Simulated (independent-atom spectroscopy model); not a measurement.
Model calculation of the specular X-ray reflectivity by Parratt recursion with Névot-Croce roughness and Henke factors; no beam divergence or background; θ is the grazing angle of incidence, not 2θ. Photon energy 6930.3 eV (λ = 1.7890 Å).

Q: A film of MgO lies on Si (density 2.33 g/cm³, roughness 0.71 nm). What thickness, density and surface roughness give this curve?

```tsv
θ (°)	log₁₀ R
0.1	0.00
0.15	-0.01
0.2	-0.01
0.25	-0.03
0.3	-0.35
0.35	-0.75
0.4	-1.27
0.45	-1.87
0.5	-2.31
0.55	-2.33
0.6	-2.31
0.65	-2.40
0.7	-2.60
0.75	-2.90
0.8	-3.29
0.85	-3.58
0.9	-3.56
0.95	-3.48
1	-3.49
1.05	-3.60
1.1	-3.82
1.15	-4.15
1.2	-4.53
1.25	-4.68
1.3	-4.56
1.35	-4.48
1.4	-4.50
1.45	-4.64
1.5	-4.89
1.55	-5.26
1.6	-5.69
1.65	-5.73
1.7	-5.54
1.75	-5.45
1.8	-5.49
1.85	-5.65
1.9	-5.95
1.95	-6.41
2	-6.94
2.05	-6.81
```

A: The curve was made with thickness 12.9 nm, density 3.17 g/cm³ and roughness 0.85 nm. In a fit the fringe spacing fixes the thickness, the fringe contrast, and the critical angle where the film's is the higher one, the density, and the decay at high angle the roughness. Three successive clear minima on this grid, from 1.25° to 2°, give λ/(2Δsin θ) ≈ 14 nm without a refraction correction.
